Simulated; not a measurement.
## NiAs-type PaS

Computed with an electronic-structure code (plane waves, PAW, 420 eV cutoff): PBEsol, scalar-relativistic, collinear spin, Γ-centred 10×10×4 mesh, 0.05 eV Gaussian smearing. The datasets are the program's generated set soft_2.

```xyz
4
Lattice="3.4483 0.0000 0.0000 -1.7242 2.9863 0.0000 0.0000 0.0000 7.7948" Properties=species:S:1:pos:R:3 pbc="T T T"
Pa    0.0000    0.0000    0.0000
Pa    0.0000    0.0000    3.8974
S     0.0000    1.9909    1.9487
S     1.7242    0.9954    5.8461
```

This is a trial structure: such lanthanide and actinide compounds mostly take the rock-salt structure.

Magnetic state: non-magnetic, site spin moments none.

Cell and atoms are those of this level's equilibrium.

The cell has space group P6_3/mmc (read at 0.01 Å). In it the stress is 0.00, 0.00, -0.06, 0.00, 0.00, 0.00 GPa and the largest force component 0.000 eV/Å. Each change below starts from this cell, without further relaxation. Stress is in GPa, positive in compression, in the order xx, yy, zz, yz, xz, xy; energies are counted from the cell above and are free energies with the smearing's entropy, which match forces and stress in a metal.

What happens when atom 4 (S) is moved by 0.05 Å along z?

The energy changes by 14.2 meV per cell, and the force on it along the shift is -0.567 eV/Å (−F/u = 11.35 eV/Å²). Stress: 0.10, 0.10, 0.06, 0.00, 0.00, 0.00.
```tsv
atom	Fx (eV/Å)	Fy	Fz
Pa1	0.000	0.000	0.279
Pa2	0.000	0.000	0.234
S3	0.000	0.000	0.054
S4	0.000	0.000	-0.567
```
In a harmonic crystal the energy would rise by −½F·u = ½ × 11.35 × 0.05² eV = 14.2 meV, which matches.

What stress follows from an engineering strain of 3 % in xx, atoms carried along?

-5.71, -1.30, -3.18, 0.00, 0.00, 0.00 GPa; the energy changes by 44.0 meV per cell.
| atom | Fx (eV/Å) | Fy | Fz |
| --- | --- | --- | --- |
| Pa1 | 0.000 | 0.000 | 0.000 |
| Pa2 | 0.000 | 0.000 | 0.000 |
| S3 | 0.000 | 0.171 | 0.000 |
| S4 | 0.000 | -0.171 | 0.000 |
The change of the stress over the strain gives a clamped-atom stiffness of about 190 GPa for this component, a secant value that lies under the elastic constant in tension and over it in compression, by several per cent for each per cent of strain.
In a harmonic crystal the energy would rise by V(½Cε² − σ₀ε), with σ₀ the stress of the unstrained cell, = 42.9 meV, which matches.

No spin–orbit coupling, a notable omission for heavy elements. The run wasn't fully tested for a lower electronic state. The starting moments died out; a magnetic state reached from other starts isn't excluded.

Run times: 3 timed runs behind this (inputs of 4 atoms) took 6.8 to 15 s of wall time each, on 4 threads of Arm Neoverse V2. Launch command: `dft run input.yaml --threads 4 --pin off --max-ram 4096MiB --backend cpu --events-out ev --progress --plain --runs-dir out`. The hosts were shared, so the times are rough. The program was a development build.
